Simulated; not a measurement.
Input:

Input:
```yaml
crystal:
  lattice:
    - [0.0, 1.92, 1.92]
    - [1.92, 0.0, 1.92]
    - [1.92, 1.92, 0.0]
  atoms:
    - { symbol: Ir, position: [0.0, 0.0, 0.0] }
kpoints:
  mp_grid: { grid: [15, 15, 15] }
basis: { xc_grid: 2 }
hamiltonian:
  xc: pbe
  dispersion: d3bj
  pseudopotentials: { paw: { folder: ./paw }, kind: paw }
scf:
  occupations: { method: gaussian, width: 0.1 }
relax:
  f_tol: 0.02
  max_steps: 150
  cell: {}
output: { eigenvalues: true }
```

Output (shortened):

```
Pseudopotential: Ir, paw, valence charge 17
Functional definition: PBE
Crystal: 1 atoms, lattice volume = 14.156 Å³
Basis set: ecut = 420 eV, 283 PW (Γ), exchange–correlation on 40×40×40 points (8 copies of the dense FFT grid, shifted against one another)
Bands: 13, of which v1, the nominal top of the filled ones, is band 9 counted from 1 (8 counted from 0)
Symmetry: 48 space group operations
Space group: Fm-3m (ITA 225), of the structure as read, at distance tolerance 2.4e-5 Å
k-points: 120 of 3375
SCF iter   1: F=—  HF=-11937.646104 eV  |F-HF|=—  |Δ(HF+E_count)|=         —  Δρ=4.91e-2  dr2=2.45e-1  ethr=3.10e-3  ⟨swp⟩=5.0  Hψ=7990  notcnv=0
preconditioner: auto → none
SCF iter   2: F=—  HF=-11937.568906 eV  |F-HF|=—  |Δ(HF+E_count)|=   7.72e-2  Δρ=1.65e-2  dr2=8.07e-3  ethr=1.44e-3  ⟨swp⟩=2.6  Hψ=3411  notcnv=0  defer=50
SCF iter   3: F=—  HF=-11937.567613 eV  |F-HF|=—  |Δ(HF+E_count)|=   1.29e-3  Δρ=7.62e-3  dr2=1.83e-3  ethr=4.75e-5  ⟨swp⟩=1.1  Hψ=1593  notcnv=0  defer=50
SCF iter   4: F=—  HF=-11937.567370 eV  |F-HF|=—  |Δ(HF+E_count)|=   2.43e-4  Δρ=2.06e-4  dr2=2.00e-6  ethr=1.08e-5  ⟨swp⟩=1.0  Hψ=1510  notcnv=0  defer=50
SCF iter   5: F=—  HF=-11937.567373 eV  |F-HF|=—  |Δ(HF+E_count)|=   3.29e-6  Δρ=3.76e-5  dr2=1.09e-7  ethr=5.88e-10  ⟨swp⟩=7.7  Hψ=8192  notcnv=0
SCF iter   6: F=-11937.567373 eV  HF=-11937.567373 eV  |F-HF|=1.15e-10  |Δ(HF+E_count)|=   3.06e-8  Δρ=2.27e-6  dr2=1.87e-10  ethr=5.88e-10  ⟨swp⟩=4.1  Hψ=4756  notcnv=0
SCF 1 converged in 6 iterations: F = -11937.567373 eV  dr2 = 1.87e-10
relax step   1: F+E_penalty+E_count = -11937.56737304 eV  Δ(F+E_penalty+E_count) = +0.000e0 eV  max|allowed force component| = 0.000e0 eV/Å  Δτ_max = 0.0000 Å  P = -0.029 GPa  Ω = 14.156 Å³  (6 SCF iters, dr2 threshold 1.00e-7 eV, accepted)
Crystal: 1 atoms, lattice volume = 14.156 Å³
iter 1 solved again at ethr=9.05e-8 eV; its pass at ethr=3.10e-3 eV (dr2=1.54e-5 eV) is discarded
SCF iter   1: F=—  HF=-11937.567373 eV  |F-HF|=—  |Δ(HF+E_count)|=         —  Δρ=2.30e-6  dr2=1.72e-10  ethr=9.05e-8  ⟨swp⟩=2.9  Hψ=12196  notcnv=0
preconditioner: auto → none
SCF iter   2: F=—  HF=-11937.567373 eV  |F-HF|=—  |Δ(HF+E_count)|=   4.10e-7  Δρ=1.14e-6  dr2=4.79e-11  ethr=1.01e-12  ⟨swp⟩=3.0  Hψ=3081  notcnv=0
SCF iter   3: F=—  HF=-11937.567373 eV  |F-HF|=—  |Δ(HF+E_count)|=  4.37e-11  Δρ=3.78e-7  dr2=1.81e-11  ethr=1.00e-12  ⟨swp⟩=2.2  Hψ=2179  notcnv=0
SCF iter   4: F=-11937.567373 eV  HF=-11937.567373 eV  |F-HF|=1.82e-12  |Δ(HF+E_count)|=  9.09e-12  Δρ=1.20e-7  dr2=1.52e-12  ethr=1.00e-12  ⟨swp⟩=5.1  Hψ=5690  notcnv=0
SCF 2 converged in 4 iterations: F = -11937.567373 eV  dr2 = 1.52e-12
relax step   2: F+E_penalty+E_count = -11937.56737304 eV  Δ(F+E_penalty+E_count) = -1.455e-11 eV  max|allowed force component| = 0.000e0 eV/Å  Δτ_max = 0.0000 Å  P = -0.029 GPa  Ω = 14.156 Å³  stress off target by 2.90e-2 GPa  SCF on the basis re-selected at …
basis re-selected at this cell: Δ(F+E_penalty+E_count) = -1.455e-11 eV, ΔP =  0.000 GPa vs the last step
SCF converged after 4 iterations
Stability not checked: this state was not tested for a lower state beside it, because too few of the mixer's solves of this state at the end of the SCF gave a …
Free energy (F): -11937.567373 eV
Harris-Foulkes:  -11937.567373 eV  (|F-HF|=1.82e-12)
Internal energy: -11937.562232 eV  (E = F + TS)
E sigma→0 (E₀):  -11937.564803 eV
Entropy (-TS):   -0.005141 eV (-5.141 meV/atom)
Fermi energy:    25.842255 eV
--- Per-component energies (eV) ---
  E_band       = -83.254102
  E_kinetic    = 540.419791
  E_local      = -1098.123404  (includes V_loc(G=0)·N_el)
  E_nonlocal   = 189.854886
  E_hartree    = 411.102308
  E_xc         = -230.570056
  E_vxc        = -257.143747  (∫ρ·V_xc dr)
  E_paw        = -9265.150285  (= ΣΔE_a)
  E_vpaw       = -280.466536  (= ΣTr[D̂ρ^β])
  E_aug_tail   = 0.000342  (compensation charges beyond the density's cutoff)
  E_ewald      = -2484.360971
  E_disp       = -0.734843  (pairwise vdW)
  E_smearing   = -0.005141  (= −TS)
  E_closure    = 0.000000  (closes the sum)
  Σ components = -11937.567373   (vs F -11937.567373, Δ=0.00e0)
  [band-id]    e_kinetic+e_local+e_nonlocal+2·e_hartree+e_vxc+e_vpaw+e_augmentation_tail = -83.254052   (vs E_band -83.254102, Δ=4.97e-5)
--- Forces (eV/Å), atoms counted from 1 ---
  atom   1  Ir     0.00000000     0.00000000     0.00000000
  max |Σ_I F_I| component: 0.0 eV/Å
--- Stress (GPa, compression-positive) ---
       -0.029045       0.000000       0.000000
        0.000000      -0.029045       0.000000
        0.000000       0.000000      -0.029045
  P = ⅓ Tr σ = -0.0290 GPa (-0.290 kbar)
--- Band table (eV; the first three rows and the last of 120) ---
  k-point 0: bands = ["-67.1532", "-23.5740", "-23.5740", "-23.5740", "14.6585", "21.8952", "21.8952", "21.8952", "24.5875", "24.5875", "39.3933", "44.8967", "44.8967"]
  k-point 1: bands = ["-67.1504", "-23.6095", "-23.5789", "-23.5789", "14.8570", "21.7894", "21.9803", "21.9803", "24.5321", "24.5321", "39.7354", "44.0055", "45.2264"]
  k-point 2: bands = ["-67.1423", "-23.7090", "-23.5926", "-23.5926", "15.4214", "21.5384", "22.1865", "22.1865", "24.4335", "24.4335", "40.6278", "42.3516", "46.1773"]
  k-point 119: bands = ["-67.0662", "-24.1147", "-24.0790", "-23.8646", "19.5228", "20.5675", "21.2308", "24.0322", "27.1584", "33.3342", "34.5747", "35.6011", "39.2929"]
--- Relaxed structure (1 steps of the walk, 1 accepted, 1 SCFs on fresh bases) ---
  F+E_penalty+E_count = -11937.56737304 eV   max|allowed force component| = 0.000e0 eV/Å   (the final SCF, on the basis selected at the relaxed cell)
  cell:  # Å, volume = 14.1558 Å³
    - [0.0, 1.92, 1.92]
    - [1.92, 0.0, 1.92]
    - [1.92, 1.92, 0.0]
  atoms:
    - { symbol: Ir, position: [0.0, 0.0, 0.0] }
```

Cost: around 2.9 core-seconds (rough) on shared cores.

The cell was relaxed with PBE+D3(BJ) under the symmetry of its start. No spin polarisation was allowed. The pairwise dispersion correction was not fitted to metals. Spin–orbit coupling is left out wherever it is not named.

Potentials: the earlier of the program's two PAW sets.

The program is a plane-wave DFT code.
